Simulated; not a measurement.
MoPd (CsCl type, space group No. 221) at seven volumes, plane-wave PAW PBEsol, scaled uniformly. One row is withheld.

| V (Å³/atom) | P (GPa) |
|---|---|
| 13.816 | 28.11 |
| 14.271 | 17.11 |
| 14.727 | 7.83 |
| 15.182 | 0.00 |
| 15.638 | ? |
| 16.093 | -12.13 |
| 16.549 | -16.77 |

### Question
Fit the shown pressures and predict the withheld one.

### Answer
Third-order Birch–Murnaghan: P = (3/2)B₀(x^(7/2) − x^(5/2))[1 + (3/4)(B′ − 4)(x − 1)] with x = (V₀/V)^(2/3). Least squares on the six rows gives V₀ = 15.183 Å³/atom, B₀ = 238.5 GPa, B′ = 4.71. At V = 15.638, x = 0.9805 and P = -6.57 GPa. The run itself gave -6.59 GPa.

Space group Pm-3m (CsCl type). The start of the workflow was typed in or built on a structure type; neither database checked (COD, Materials Project) lists it. Its standing as an ambient phase is unchecked. The cell was relaxed with PBEsol under the symmetry of its start. At this level the phase is mechanically unstable. The run is not spin-polarised. Its formation energy is positive at this level, so the cell may be metastable or incomplete.

Potentials: the earlier of the program's two PAW sets. The files were generated under PBE; for other functionals the program regenerates the frozen cores, and for LDA and PBEsol the local potential too.
